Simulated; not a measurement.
SiO2 in space group P6_3/mmc (No. 194; Si on 2c, O on 4f) is relaxed with plane-wave PAW PBE+D3(BJ). What lattice parameters of the conventional cell result?

a = 2.613 Å, c = 9.879 Å.

Give the free coordinates with the occupied sites.

In one choice of origin and axes:

```
atom  site  symmetry       x       y       z
----  ----  --------  ------  ------  ------
Si      2c      -6m2  0.3333  0.6667  0.2500
O       4f       3m.  0.6667  0.3333  0.1402
```

Is it a metal or does it have a gap at this level?

A gap of 3.13 eV, indirect.

A made-up cell: these elements were put on the sites of a structure type; the Crystallography Open Database files this formula in space group No. 194, but the cells were not matched. It is not the phase usual at ambient conditions (space group No. 92, 152, 154). Symmetry was held in the PBE+D3(BJ) relaxation. At this level the phase is dynamically unstable (imaginary phonons). The volume moved by 33 % from the start of the relaxation.

Potentials: the later of the program's two PAW sets.
